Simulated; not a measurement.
**Relaxation of RbTl2**

Level of theory: DFT PBEsol, scalar-relativistic, plane waves, PAW. (420 eV cutoff, 12×12×4 k-mesh, Gaussian smearing of 0.10 eV, no spin polarisation)

What was changed in SrTl2: Sr → Rb on all its sites, cell and atoms relaxed.

Spin–orbit coupling is left out, which can shift energies with elements as heavy as these.

Command:

```bash
dft run input.yaml --threads 1 --pin off --max-ram 2560MiB --backend cpu --events-out ev --progress --plain --runs-dir out
```

Input:

```yaml
crystal:
  lattice:
    - [5.2791224508, 0.0, 0.0]
    - [-2.6395612254, 4.5718541521, 0.0]
    - [0.0, 0.0, 8.4122374544]
  atoms:
    - { symbol: Rb, position: [0.0, 0.0, 0.25] }
    - { symbol: Rb, position: [0.0, 0.0, 0.75] }
    - { symbol: Tl, position: [0.3333333333, 0.6666666667, 0.4522963789] }
    - { symbol: Tl, position: [0.6666666667, 0.3333333333, 0.9522963789] }
    - { symbol: Tl, position: [0.3333333333, 0.6666666667, 0.0477036211] }
    - { symbol: Tl, position: [0.6666666667, 0.3333333333, 0.5477036211] }
basis:
  ecutwfc: 420
kpoints:
  mp_grid: { grid: [12, 12, 4] }
hamiltonian:
  xc: pbesol
scf:
  occupations: { method: gaussian, width: 0.1 }
output:
  forces: true
  stress: true
  eigenvalues: true
relax:
  adjacent_minimum: "off"
  f_tol: 0.01
  max_steps: 60
  cell: { stress_tol: 0.1 }
```

F is the free energy. Steps run on the plane waves of an earlier cell, but the last one, and at times one on the way, on a freshly chosen basis, so a repeated geometry can differ a little in energy.

Steps:

| step | F − F(1) (eV) | largest force component (eV/Å) | V (Å³/atom) | P (GPa) |
| --- | --- | --- | --- | --- |
| 1 | 0.0000 | 0.337 | 33.839 | 1.29 |
| 2 | -0.1632 | 0.220 | 34.988 | 0.15 |
| 3 | -0.2519 | 0.067 | 34.895 | -0.26 |
| 4 | -0.2657 | 0.021 | 34.852 | -0.03 |
| 5 | -0.2683 | 0.013 | 34.764 | -0.05 |
| 6 | -0.2717 | 0.000 | 34.417 | -0.03 |
| 7 | -0.2722 | 0.004 | 34.208 | -0.01 |
| 8 | -0.2723 | 0.001 | 34.191 | 0.01 |
| 9 | -0.2728 | 0.001 | 34.191 | 0.00 |

Relaxed structure:

```xyz
6
Lattice="5.4614 0.0000 0.0000 -2.7307 4.7297 0.0000 0.0000 0.0000 7.9421" Properties=species:S:1:pos:R:3 pbc="T T T"
Rb    0.0000    0.0000    1.9855
Rb    0.0000    0.0000    5.9566
Tl    0.0000    3.1531    3.9725
Tl    2.7307    1.5766    7.9435
Tl    0.0000    3.1531   -0.0014
Tl    2.7307    1.5766    3.9697
```

The structure is hexagonal, space group P6/mmm (No. 191). The conventional cell has a = 5.461 Å, b = 5.461 Å, c = 3.971 Å, α = 90.00°, β = 90.00°, γ = 120.00°. Rb (site symmetry 6/mmm) has 12 Tl at 3.73 Å and 2 Rb at 3.97 Å as nearest neighbours. Tl (site symmetry -6m2) is surrounded by 3 Tl at 3.15 Å.

The run converged. Time: 4.4 min on 1 thread of Intel(R) Xeon(R) Platinum 8259CL CPU @ 2.50GHz (Skylake/Cascade Lake) (shared host), peak memory 0.71 GiB.